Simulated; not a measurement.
ScB₁₂ in space group Fm-3m (No. 225; Sc on 4a, B on 48i) at seven volumes, the unnamed program at the r²SCAN level (PAW), atoms relaxed in a fixed cubic cell at each. One row is withheld.

```
V (Å³/atom)  P (GPa)
-----------  -------
7.089          24.90
7.323          15.45
7.556              ?
7.790           0.01
8.024          -6.28
8.257         -11.77
8.491         -16.58
```

### Question
Fit the shown pressures and predict the withheld one.

### Answer
P = (3/2)B₀(x^(7/2) − x^(5/2))[1 + (3/4)(B′ − 4)(x − 1)] with x = (V₀/V)^(2/3). Least squares on the six rows gives V₀ = 7.791 Å³/atom, B₀ = 224 GPa, B′ = 3.49. At V = 7.556, x = 1.0206 and P = 7.24 GPa. The run itself gave 7.21 GPa.

The workflow started from an entry of the Crystallography Open Database (COD). Its standing as an ambient phase is unchecked. The cell was relaxed with r²SCAN under the symmetry of its start; whether a distortion lowers the energy is not shown. The run is not spin-polarised.

Potentials: the later of the program's two PAW sets.
